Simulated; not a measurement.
Input file for the program:

Input:
```yaml
crystal:
  lattice:
    - [2.9954660258, 0.0, 0.0]
    - [-1.4977330129, 2.5941496745, 0.0]
    - [0.0, 0.0, 3.2621607453]
  atoms:
    - { symbol: Al, position: [0.0, 0.0, 0.0] }
    - { symbol: B, position: [0.6666666667, 0.3333333333, 0.5] }
    - { symbol: B, position: [0.3333333333, 0.6666666667, 0.5] }
kpoints:
  mp_grid: { grid: [16, 16, 13] }
hamiltonian:
  xc: r2scan
  pseudopotentials: { kind: paw }
scf:
  occupations: { method: gaussian, width: 0.05 }
checkpoint: { read: metal.run }
output: { bader: true, populations: true }
```

Output (shortened):

```
Pseudopotential: Al, paw, valence charge 3
Pseudopotential: B, paw, valence charge 3
Functional definition: r2SCAN
Crystal: 3 atoms, lattice volume = 25.349 Å³
Basis set: ecut = 500 eV, 647 PW (Γ), exchange–correlation on 96×96×96 points (64 copies of the dense FFT grid, shifted against one another)
Bands: 13, of which v1, the nominal top of the filled ones, is band 5 counted from 1 (4 counted from 0)
Symmetry: 24 space group operations
Space group: P6/mmm (ITA 191), of the structure as read, at distance tolerance 2.9e-5 Å
k-points: 210 of 3328
Stability of the state it starts from, as read at its close in the unpolarized treatment …
iter 1 solved again at ethr=3.17e-9 eV; its pass at ethr=3.10e-3 eV (dr2=2.85e-7 eV) is discarded
SCF iter   1: F=—  HF=-853.651768 eV  |F-HF|=—  |Δ(HF+E_count)|=         —  Δρ=2.23e-7  dr2=7.09e-12  dr2_τ=1.38e-13  ethr=3.17e-9  ⟨swp⟩=3.7  Hψ=24705  notcnv=0
preconditioner: auto → none
SCF iter   2: F=-853.651768 eV  HF=-853.651768 eV  |F-HF|=5.68e-13  |Δ(HF+E_count)|=   1.09e-8  Δρ=1.05e-7  dr2=2.01e-12  dr2_τ=2.33e-14  ethr=1.00e-12  ⟨swp⟩=4.8  Hψ=10131  notcnv=0
SCF 1 converged in 2 iterations: F = -853.651768 eV  dr2 = 2.01e-12
SCF converged after 2 iterations
Free energy (F): -853.651768 eV
Harris-Foulkes:  -853.651768 eV  (|F-HF|=5.68e-13)
Internal energy: -853.650905 eV  (E = F + TS)
E sigma→0 (E₀):  -853.651337 eV
Entropy (-TS):   -0.000863 eV (-0.288 meV/atom)
Fermi energy:    12.206615 eV
--- Per-component energies (eV) ---
  E_band       = 41.869900
  E_kinetic    = 127.660789
  E_local      = -29.722964  (includes V_loc(G=0)·N_el)
  E_nonlocal   = 30.287690
  E_hartree    = 17.339058
  E_xc         = -102.139380
  E_vxc        = -117.774532  (∫ρ·V_xc dr)
  E_paw        = -633.012891  (= ΣΔE_a)
  E_vpaw       = -8.780082  (= ΣTr[D̂ρ^β])
  E_aug_tail   = -0.000004  (compensation charges beyond the density's cutoff)
  E_vtau       = 5.520895  (kinetic-family band-sum trace: ∫τ·v_τ [+ j·A + Jᵃ·Aᵃ] dr)
  E_ewald      = -263.966210
  E_core_change = -0.096992  (= ΣΔE_core)
  E_smearing   = -0.000863  (= −TS)
  E_closure    = 0.000000  (closes the sum)
  Σ components = -853.651768   (vs F -853.651768, Δ=0.00e0)
  [band-id]    e_kinetic+e_local+e_nonlocal+2·e_hartree+e_vxc+e_vpaw+e_augmentation_tail+e_vtau = 41.869906   (vs E_band 41.869900, Δ=6.49e-6)
--- Band table (eV; the first three rows and the last of 210) ---
  k-point 0: bands = ["-4.8395", "6.4806", "10.3400", "10.3400", "11.4075", "15.6068", "15.6068", "19.3600", "22.1825", "22.2514", "27.1719", "27.1719", "29.1333"]
  k-point 1: bands = ["-4.7675", "5.8581", "10.3759", "10.3759", "12.1735", "15.6547", "15.6547", "19.3401", "22.1874", "22.3134", "26.5526", "26.5526", "27.7329"]
  k-point 2: bands = ["-4.5536", "4.5834", "10.4779", "10.4779", "13.8761", "15.7940", "15.7940", "19.2856", "22.2005", "22.4963", "25.3281", "25.3281", "26.2397"]
  k-point 209: bands = ["2.3878", "3.2987", "3.6866", "5.9927", "6.9902", "10.8771", "21.5345", "23.3196", "24.5345", "25.4792", "25.7235", "30.0273", "30.2003"]
--- Löwdin populations: 3 sites ---
  site symbol       q [e]
     0     Al      1.8829
     1      B      3.5216
     2      B      3.5216
  spilling = 0.008214 (of n_electrons = 9.000000)
--- Bader charges: 3 sites ---
  site symbol  charge [e]  shift [e]
     0     Al      2.3174     0.0015
     1      B     -1.1587     0.0007
     2      B     -1.1587     0.0007
  shift: an alarm, by how much a part of what the PAW files miss would move the charge. Where it is large, compare
  with a run on PAW files of another source; a small one proves nothing
  estimated error of the sums over rays = 2.0e-4 e
```

Cost: very roughly 26 core-seconds on shared cores.

Symmetry was held in the r²SCAN relaxation; of distortions, only those at the zone centre were tested.

Potentials: the later of the program's two PAW sets.

The program is a plane-wave DFT code.
